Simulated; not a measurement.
**CsSiN3: reading a single point**

```
N Cs Si
1.0
     3.09212    1.78523    2.61673
    -3.09212    1.78523    2.61673
     0.00000   -3.57047    2.61673
N Cs Si
3 1 1
Cartesian
  -1.5207 0.8780 5.2664
  0.0000 -1.7560 5.2664
  1.5207 0.8780 5.2664
  0.0000 0.0000 0.0785
  0.0000 0.0000 4.2346
```

Method: PBE, no spin polarisation; PAW, plane waves to 420 eV, 8×8×8 Γ-centred mesh, fermi-dirac occupations (width 0.0716 eV), atoms fixed.

- Forces: The largest is on Si5: 1.41 eV/Å, components (0.00, 0.00, 1.41). It makes 60° with the line to a nearest neighbour, N2 at 2.04 Å.
- At the Fermi level: It is a metal, with about 7.2 states/eV a cell as the mean within 0.25 eV of the Fermi level, mostly N p (94 %).
- Charges: Bader charges in e: Cs +0.81, Si +2.20, N -1.00. In the mean Si gives up most and N takes most.
- Formation energy: 1.60 eV an atom against the elements' usual phases (free molecules for gases, crystals otherwise, with no correction for O₂ or N₂), so at this geometry it isn't bound against them. Relaxing would lower it.
- Stress: The pressure is -16.1 GPa (compression positive), so with the atoms held at these fractions the cell would first shrink; the forces are large, so a full relaxation may end otherwise.

Origin: a known structure type with other elements, at an estimated volume, so it need not be a known compound. Caveats: many states at the Fermi level without spin polarisation, so a magnetic state may lie lower; atoms or cell far from equilibrium.

The run behind this (5 atoms in its input) needed 39 s on one thread (processor not recorded). The program was a development build.
